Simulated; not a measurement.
## Which starts lead to the lowest Mo2W3 cell?

Computed with DFT PBE, scalar-relativistic, plane waves, PAW. The screen uses 420 eV, coarse Γ-centred meshes (up to 0.6 Å⁻¹ on the start cell), Gaussian smearing of 0.2 eV, tolerances of 0.08 eV/Å and 0.8 GPa and 16 steps at most, with the symmetry of each start kept. No spin polarisation. Energies are free energies per atom, good to about 0.1 eV/atom between metallic cells, end volumes are rough, and groups of ends are read at 0.1 Å.

The candidates are structure types from databases with the species swapped, cells proposed by chemical analogy and random cells on Wyckoff sites, with guessed sizes.

```tsv
#	made from	sites	V start (Å³/atom)
1	proposed by analogy (I4/mmm)	Mo 4e; W 4e, 2a	16.4
2	random sites (P4/mmm)	Mo 1b, 1c; W 2f, 1a	19.4
3	random sites (P6/mmm)	Mo 2c; W 2e, 1a	19.4
4	Ga3Ni2 cell (P-3m1)	Mo 2d; W 2d, 1a	15.7
5	proposed by analogy (Fmmm)	Mo 8i; W 8i, 4a	16.4
6	P2Rh3 cell (P-4m2)	Mo 2g; W 1a, 2g	15.1
7	proposed by analogy (I4/mmm)	Mo 4e; W 2a, 4e	16.4
8	Fe3Ge2 cell (P-6m2)	Mo 1f, 1c; W 2g, 1e	16.6
9	random sites (Pm-3m)	Mo 1b, 1a; W 3c	20.9
10	proposed by analogy (P4/m)	Mo 4j; W 4k, 1a, 1d	16.4
11	Er2Se3 cell (P-4m2)	Mo 2g; W 2g, 1b	16.2
12	proposed by analogy (R-3m)	Mo 6c; W 6c, 3a	16.4
13	random sites (Pm-3m)	Mo 1b, 1a; W 3d	21.5
14	Sn3Pt2 cell (P6_3/mmc)	Mo 4f; W 2b, 4f	15.9
15	random sites (P4/mmm)	Mo 2e; W 2f, 1c	21.7
16	B3Ru2 cell (P6_3/mmc)	Mo 4f; W 4f, 2d	16.5
17	random sites (P4/mmm)	Mo 2f; W 2e, 1b	20.5
```

Task: Rank the ends, and say which starts fall together.

Result: The lowest end has space group Fmmm (No. 69) and 16.0 Å³/atom; only candidate 5 reaches it. The lowest start before relaxing, candidate 5, is that one. 4 other ends lie within 0.1 eV/atom of it, so the top isn't resolved yet.

| # | E start (eV/atom) | E end (eV/atom) | end group | V end (Å³/atom) | finished | same end as |
| --- | --- | --- | --- | --- | --- | --- |
| 5 | 0.01 | 0.00 | Fmmm | 16.0 | yes | - |
| 12 | 0.02 | 0.01 | R-3m | 16.0 | yes | - |
| 10 | 0.04 | 0.03 | P4/m | 16.0 | yes | - |
| 1 | 0.04 | 0.04 | I4/mmm | 16.1 | yes | - |
| 7 | 0.05 | 0.04 | I4/mmm | 16.1 | yes | - |
| 16 | 2.10 | 0.58 | P6_3/mmc | 16.2 | stopped early | - |
| 6 | 1.76 | 0.66 | P-4m2 | 17.3 | yes | - |
| 11 | 1.34 | 0.66 | P-4m2 | 17.3 | yes | 6 |
| 4 | 0.96 | 0.68 | P-3m1 | 17.8 | yes | - |
| 8 | 0.99 | 0.84 | P-6m2 | 18.0 | yes | - |
| 14 | 1.45 | 1.09 | P6_3/mmc | 18.7 | yes | - |
| 13 | 2.36 | 2.30 | Pm-3m | 19.9 | yes | - |
| 9 | 2.33 | 2.30 | Pm-3m | 20.0 | yes | 13 |
| 17 | 4.54 | 2.33 | P4/mmm | 22.4 | yes | - |
| 15 | 3.86 | 2.41 | P4/mmm | 22.2 | yes | - |
| 2 | 2.94 | 2.46 | P4/mmm | 24.1 | yes | - |
| 3 | 4.49 | 2.72 | P6/mmm | 25.5 | yes | - |

Energies count from the lowest end; groups are read at 0.1 Å. Cells stopped early, at the step cap or the time limit, are upper bounds. Ends are matched loosely, so a merged end can be a slightly distorted copy, and ends listed apart can be strained forms of one structure.

These runs have no spin–orbit coupling, which can matter for W. The runs shown took about 16 CPU minutes on Intel(R) Xeon(R) Processor @ 2.50GHz (Skylake/Cascade Lake), a shared host. Some types were kept out of the candidates beforehand, so the set may lack a known form.
